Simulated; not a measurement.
NiI$_{2}$:
Space group R-3m, hexagonal axes (No. 166); a = b = 3.8696 Å, c = 19.8396 Å, α = β = 90.00°, γ = 120.00°

```
atom  site  symmetry       x       y       z
----  ----  --------  ------  ------  ------
Ni      3a       -3m  0.0000  0.0000  0.0000
I       6c        3m  0.0000  0.0000  0.2587
```
(The calculation used a cell of 3 atoms; values per cell refer to that cell.)
The run is spin-polarised, in the one order tried: ferromagnetic.

Relaxed at zero pressure with DFT-PBEsol with PAW potentials.

### Question
The volume is lowered by 6 % and shape and atoms relax at that volume. What pressure results, and how do the axes share the change?

### Answer
1.0 GPa; a -0.9 %, b -0.9 %, c -4.3 %; the energy rises by 5 meV/atom.

### Question
Give the new structure.

### Answer

Space group R-3m, hexagonal axes (No. 166); a = b = 3.8356 Å, c = 18.9814 Å, α = β = 90.00°, γ = 120.00°

```json
[
 {"atom": "Ni", "site": "3a", "symmetry": "-3m", "x": "0.0000", "y": "0.0000", "z": "0.0000"},
 {"atom": "I", "site": "6c", "symmetry": "3m", "x": "0.0000", "y": "0.0000", "z": "0.2552"}
]
```

The phase is kept; no other phase was compared at this pressure.

The first step of the workflow began from a Materials Project structure, measured or hypothetical; the Crystallography Open Database files this formula in space group No. 166, but the cells were not matched. Its standing as an ambient phase is unchecked. Symmetry was held in the PBEsol relaxation; whether a distortion lowers the energy is not shown. Spin order of the final state: ferromagnetic, the only order run, not a proven ground state. The cell computed holds one magnetic atom, so no antiferromagnetic order was within reach. No Hubbard U is applied. A crystal of weakly bound layers computed without a dispersion correction: the cell and the soft elastic constants depend strongly on that. Spin–orbit coupling is left out wherever it is not named.

Potentials: the earlier of the program's two PAW sets. The files were generated under PBE; for other functionals the program regenerates the frozen cores, and for LDA and PBEsol the local potential too.
